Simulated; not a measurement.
## Polymorphs of SmHf2H

Theory: DFT PBE, scalar-relativistic, plane waves, PAW, and for the lanthanide a 4f-in-core norm-conserving potential. All cells share a 690 eV cutoff and Γ-centred k meshes spaced at most about 0.3 Å⁻¹ (about 0.25 or finer for metals, 2π included). No spin polarisation.

Formation energies are uncorrected and refer to the elements' standard structures at the same level (H₂ as a molecule).

All energies are static (0 K, no zero-point motion). The comparison covers the computed candidates alone. For metals, differences of a few meV/atom aren't resolved. Spin–orbit coupling, which can matter for Hf, is left out. With hydrogen, zero-point motion can shift formation energies by some tens of meV/atom.

Invented guesses were relaxed alike, and ends that match in structure were merged. ΔE counts from the first row. Coordination counts Hf or Sm atoms around H (for each partner element, those within 1.25 times its shortest distance or 1.15 times the sum of covalent radii, where it is the nearest in units of that sum or under 1.3; a plus sign parts groups by distance over the sum of covalent radii). The ends were matched against large subsets of the Crystallography Open Database and the Materials Project, so a missing match doesn't prove that a structure is unreported.

```tsv
#	reached from	type and space group	atoms	Å³/atom	coordination	ΔE (meV/atom)	gap on mesh (eV)	in databases
1	random cell	Immm (No. 71)	4	20.1	H 2+4	0	0.00	no match
2	NaNiO2 type (C2/m)	C2/m (No. 12)	4	19.2	H 6	6	0.00	no match
3	random cell	R-3m (No. 166)	8	20.6	H 4	10	0.00	no match
4	TlSbSe2 type (Amm2)	Amm2 (No. 38)	4	20.0	H 5	12	0.00	no match
5	BaCoS2 type (Cmme), changed on relaxing	P4/nmm (No. 129)	8	20.8	H 5	42	0.00	no match
```

The lowest: Space group Immm (No. 71), orthorhombic, a = 3.386 Å, b = 4.295 Å, c = 11.076 Å. Sm has 4 H at 2.73 Å, 2 Sm at 3.39 Å, 10 Hf at 3.40–3.47 Å and 2 Sm at 4.30 Å; Hf has 1 H at 2.14 Å, 4 Hf at 3.01 Å, 2 Hf at 3.39 Å and 5 Sm at 3.40–3.47 Å; H has 2 Hf at 2.14 Å and 4 Sm at 2.73 Å. Its energy over the elements is +0.02 eV/atom. The formation energy is too near zero to say whether this cell lies below the elements. An observed structure of this formula, if there is one, may be missing.

Space group Immm (No. 71). a = 3.386 Å, b = 4.295 Å, c = 11.076 Å, α = 90.00°, β = 90.00°, γ = 90.00°
```json
{"atom": "Sm", "site": "2c", "symmetry": "mmm", "x": "0.5000", "y": "0.5000", "z": "0.0000"}
{"atom": "Hf", "site": "4i", "symmetry": "mm2", "x": "0.5000", "y": "0.5000", "z": "0.6932"}
{"atom": "H", "site": "2a", "symmetry": "mmm", "x": "0.0000", "y": "0.0000", "z": "0.0000"}
```

The second: Space group C2/m (No. 12), monoclinic, a = 5.770 Å, b = 3.279 Å, c = 8.365 Å, β = 103.4°. Sm is surrounded by 6 Sm at 3.28–3.32 Å and 6 Hf at 3.36–3.40 Å; around Hf lie 3 H at 2.26–2.36 Å, 9 Hf at 3.12–3.32 Å and 3 Sm at 3.36–3.40 Å; H has 6 Hf at 2.26–2.36 Å. Counting Hf or Sm atoms around H, the first has H 2+4 and the second has H 6. Cells relaxed within their symmetry can be saddle points. Some structure types and database cells were kept out of the candidates from the start, so a known form may be missing.

The lanthanide is trivalent by construction, without f bands, f moments or other valences. The reference runs of the other elements, and any phases without the lanthanide, used 420 eV, which shifts energies against them by under 10 meV/atom. The lanthanide's reference is the lowest of its hcp, dhcp and fcc cells.
